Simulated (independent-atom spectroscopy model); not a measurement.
Simulated microprobe data: single-scattering Monte Carlo (8000 tracks, Dirac elastic cross sections, Joy-Luo stopping), k-ratios against notional pure-element standards, absorption on the way out, no fluorescence or Coster-Kronig feeding. H to Be give no line.

Task: At 10 keV and take-off angle 40° a compound of density 5.486 g/cm³ gives the k-ratios K Kα 0.120, Ag Lα 0.545, Se Lα 0.263. It holds only these elements. What is its simplest formula?

Result: The composition follows by iterating the matrix correction: K₂Ag₄Se₃, with mass fractions K 10.5 %, Ag 57.8 %, Se 31.7 %. The matrix corrections, mass fraction over k-ratio, are K 0.87, Ag 1.06, Se 1.21; the escaping fractions of the generated X-rays are K 0.94, Ag 0.92, Se 0.72.

Run: 0.47 s of CPU time on 1 thread of Intel(R) Xeon(R) Processor @ 2.60GHz (shared host), peak memory 0.87 GiB. The time includes the standards where they had not yet been cached.
